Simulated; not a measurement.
Relaxed candidate structures of WC:

A. P-6m2 (No. 187), hP2, AFLOW prototype AB_hP2_187_d_a (B_h, as in WC); a = 2.8985 Å, b = 2.8985 Å, c = 2.8277 Å, α = 90.00°, β = 90.00°, γ = 120.00°; C 1a (0.000, 0.000, 0.000); W 1f (0.667, 0.333, 0.500)

B. Cm (No. 8), mS16; a = 5.803 Å, b = 5.739 Å, c = 5.084 Å, α = γ = 90.00°, β = 92.83°; C 2a (0.053, 0.500, 0.097); C 2a (0.239, 0.500, 0.327); C 2a (0.235, 0.000, 0.334); C 2a (0.010, 0.000, 0.815); W 4b (0.274, 0.238, 0.972); W 4b (0.493, 0.252, 0.487)

C. P4/nmm, origin choice 1 (No. 129), tP4; a = b = 3.041 Å, c = 4.440 Å, α = β = γ = 90.00°; W 2c (0.500, 0.000, 0.222); C 2c (0.000, 0.500, 0.275)

D. Pnma (No. 62), oP8; a = 5.3546 Å, b = 3.9222 Å, c = 4.0724 Å, α = β = γ = 90.00°; W 4c (0.208, 0.250, 0.395); C 4c (0.115, 0.250, 0.902)

E. P2₁3 (No. 198), cP8, AFLOW prototype AB_cP8_198_a_a (B20, as in FeSi); a = b = c = 4.360 Å, α = β = γ = 90.00°; W 4a (0.143, 0.143, 0.143); C 4a (0.848, 0.848, 0.848)

### Question
Rank these by energy per atom (lowest first), as PBEsol (plane waves to 420 eV, PAW, scalar-relativistic) gives it.

### Answer
A (reference, the lowest of the structures calculated here), C (+0.43 eV/atom), B (+0.56 eV/atom), D (+0.66 eV/atom), E (+0.94 eV/atom)

2 runs with a doubtful electronic state, a coarser numerical grid, an end not at rest or a source that can't be used are left out. Each run could gain symmetry but not lose that of its start, so entries can be saddle points. A is the known structure of tungsten carbide; the others are generated cells that were not matched to a known phase here. Energies are at zero temperature and pressure, without zero-point motion. No spin polarisation in the result.
